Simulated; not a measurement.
Sr₂MgH₆ in space group P-3m1 (No. 164; Sr on 2d, Mg on 1a, H on 6i) at seven volumes, r²SCAN (plane waves, PAW), shape and atoms relaxed at each. One row is withheld.

```
V (Å³/atom)  P (GPa)  gap on the k-mesh (eV)
-----------  -------  ----------------------
10.976             ?                       ?
11.338          3.24                    3.39
11.700          1.50                    3.37
12.062         -0.01                    3.33
12.424         -1.32                    3.31
12.785         -2.44                    3.28
13.147         -3.42                    3.26
```

Problem. Fit the shown pressures and predict the withheld one.

Solution. P = (3/2)B₀(x^(7/2) − x^(5/2))[1 + (3/4)(B′ − 4)(x − 1)] with x = (V₀/V)^(2/3). Least squares on the six rows gives V₀ = 12.059 Å³/atom, B₀ = 46.7 GPa, B′ = 3.83. At V = 10.976, x = 1.0647 and P = 5.26 GPa. The run itself gave 5.26 GPa.

Problem. Do the same for the gap.

Solution. A parabola in y = ln(V/V₀) gives E_g = 3.34 + (-0.9)y + (0)y² eV; at y = -0.0941 that is 3.42 eV. The run gave 3.42 eV.

The first step of the workflow began from a Materials Project structure, measured or hypothetical; the Crystallography Open Database copy checked does not list it. Whether it is the stable phase at ambient conditions was not checked. The cell was relaxed with r²SCAN under the symmetry of its start; whether a distortion lowers the energy is not shown. Scalar-relativistic: spin–orbit coupling is off unless named, which matters more the heavier the elements.

Potentials: the later of the program's two PAW sets.
